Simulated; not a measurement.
CdSiP2:
```cif
data_Cd4P8Si4
_chemical_formula_sum 'Cd4 Si4 P8'
_space_group_name_H-M_alt 'I-42d'
_space_group_IT_number 122
_space_group_name_Hall 'I -4 2bw'
_cell_length_a 5.69437
_cell_length_b 5.69437
_cell_length_c 10.48148
_cell_angle_alpha 90.000
_cell_angle_beta 90.000
_cell_angle_gamma 90.000
loop_
_atom_site_label
_atom_site_type_symbol
_atom_site_symmetry_multiplicity
_atom_site_Wyckoff_symbol
_atom_site_fract_x
_atom_site_fract_y
_atom_site_fract_z
_atom_site_occupancy
Cd1 Cd 4 a 0.00000 0.00000 0.00000 1
Si1 Si 4 b 0.00000 0.00000 0.50000 1
P1 P 8 d 0.25000 0.20383 0.37500 1
```
(The calculation used a cell of 8 atoms; values per cell refer to that cell.)

Relaxed at zero pressure with r²SCAN in a plane-wave PAW code.

### Question
The volume is raised by 6 % and shape and atoms relax at that volume. What pressure results, and how do the axes share the change?

### Answer
-4.2 GPa; a 1.8 %, b 1.8 %, c 2.2 %; the energy rises by 18 meV/atom.

### Question
The gap sampled on the k-mesh is 1.60 eV before. And after?

### Answer
1.74 eV.

### Question
Give the new structure.

### Answer

Space group I-42d (No. 122); a = b = 5.799 Å, c = 10.712 Å, α = β = γ = 90.00°

```json
[
 {"atom": "Cd", "site": "4a", "symmetry": "-4..", "x": "0.0000", "y": "0.0000", "z": "0.0000"},
 {"atom": "Si", "site": "4b", "symmetry": "-4..", "x": "0.0000", "y": "0.0000", "z": "0.5000"},
 {"atom": "P", "site": "8d", "symmetry": ".2.", "x": "0.2500", "y": "0.2024", "z": "0.3750"}
]
```

The phase is kept; no other phase was compared at this pressure.

The r²SCAN relaxation kept the symmetry of its start. Spin–orbit coupling is left out wherever it is not named.

Potentials: the later of the program's two PAW sets.
